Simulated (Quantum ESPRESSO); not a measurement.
```
CELL_PARAMETERS angstrom
      4.02916     0.00000     0.00000
     -2.01458     3.48935     0.00000
      0.00000     0.00000     9.87365
ATOMIC_POSITIONS crystal
  Na 0.00000 0.00000 0.50000
  Na 0.33333 0.66667 0.17809
  Na 0.66667 0.33333 0.82191
  Br 0.00000 0.00000 0.00000
  Cl 0.33333 0.66667 0.66106
  Cl 0.66667 0.33333 0.33894
```
The cell comes from the Materials Project (a computed structure). It is Na3BrCl2 in P-3m1; whether this form has been observed was not checked. Stability against distortions was not tested.

A lattice sum over point charges, one formal value an element (Na +1, Br -1, Cl -1), with no Sternheimer factor, costs far less than a self-consistent run. Taken along the main axis of each site's self-consistent tensor, it gives:

| site | V along that axis, point charges (a.u.) |
|---|---|
| Br (atom 4) | 0.004 |
| Cl (atoms 5, 6) | -0.002 |

Question: How do the values of a PBE PAW density (pw.x of a modified build of Quantum ESPRESSO, JTH datasets) with the all-electron reconstruction of Petrilli and co-workers compare?

Answer: 
| site | Vzz, PAW (a.u.) | PAW over point charges |
|---|---|---|
| Br | 0.299 | 76 |
| Cl | -0.063 | – |
  Cores are frozen. Against all-electron runs on small test molecules, this scheme's |Vzz| missed by −5 % on Br, −3 to −9 % on Cl.
